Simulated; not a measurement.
HgBr:
```
CELL_PARAMETERS angstrom
     -2.36825     2.36825     5.63866
      2.36825    -2.36825     5.63866
      2.36825     2.36825    -5.63866
ATOMIC_POSITIONS crystal
  Hg 0.88548 0.88548 0.00000
  Hg 0.11452 0.11452 0.00000
  Br 0.65754 0.65754 0.00000
  Br 0.34246 0.34246 0.00000
```

Relaxed with r²SCAN. Special points in fractions of this cell's reciprocal vectors: Γ (0.000, 0.000, 0.000); X (0.000, 0.000, 0.500); P (0.250, 0.250, 0.250); N (0.000, 0.500, 0.000); M (0.500, 0.500, -0.500); S (0.294, 0.706, -0.294); S0 (-0.294, 0.294, 0.294); R (-0.088, 0.088, 0.500); G (0.500, 0.500, -0.088).

**Question.** List the band energies nearest the valence-band maximum at these points for the unnamed program at the r²SCAN level (PAW).

**Answer.** In eV from the valence-band maximum; about four levels below and three above (degenerate sets whole), none deeper than 8.9 eV; points with the same levels are listed once.

```csv
k,below,above
Γ,-1.55 -1.55 -1.04 -1.04,3.54 6.26 6.26
X,-2.12 -1.41 -1.37 -1.05,3.48 5.04 6.28
P,-2.46 -2.46 -1.20 -1.20 -0.69,2.71 5.55 5.55
N,-0.99 -0.95 -0.95 -0.01,3.35 4.05 5.74
M,-1.99 -1.99 -0.81 -0.81 -0.55,2.91 6.15 7.03
S,-1.29 -0.80 -0.40 -0.24,3.89 4.32 5.96
R,-1.69 -1.51 -1.03 -0.89,3.51 4.72 6.29
```

Space group I4/mmm. The workflow started from a Materials Project entry (that database holds measured and hypothetical structures alike); the Crystallography Open Database files this formula in space group No. 139, but the cells were not matched. Its standing as an ambient phase is unchecked. The r²SCAN relaxation kept the symmetry of its start; whether a distortion lowers the energy is not shown. A crystal of weakly bound molecules computed without a dispersion correction: the cell and the soft elastic constants depend strongly on that. Scalar-relativistic: spin–orbit coupling is off unless named, which matters more the heavier the elements.

Potentials: the later of the program's two PAW sets.
